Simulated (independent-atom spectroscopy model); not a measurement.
## Angle-resolved photoemission from 0.4 nm SiO₂ on SiC

Simulated: angle-resolved photoelectron peak ratio of a uniform film on a substrate, with effective attenuation lengths from TPP-2M inelastic mean free paths (nominal band gaps) corrected for elastic scattering by the single-scattering albedo, Dirac-Hartree-Slater cross sections, magic-angle geometry in the dipole approximation. Angles are from the surface normal. Film SiO₂ (2.1 g/cm³) on SiC (3.21 g/cm³), photon energy 1486.7 eV, peaks O 1s (film) and C 1s (substrate).

Attenuation lengths: 2.63 nm for the film peak in the film, 3.20 nm for the substrate peak in the film and 2.32 nm in the substrate.

The ratio is R = R∞·[1 − exp(−d/(L_f cos θ))]/exp(−d/(L_s cos θ)), with L_f and L_s the first two lengths and R∞ = 2.909 the ratio of the bulk signals, which holds the third.

```
emission angle (°)  film/substrate ratio
                 0                 0.465
                10                 0.473
                20                 0.497
                30                 0.541
                40                 0.617
                45                 0.672
                50                 0.745
                55                 0.843
```
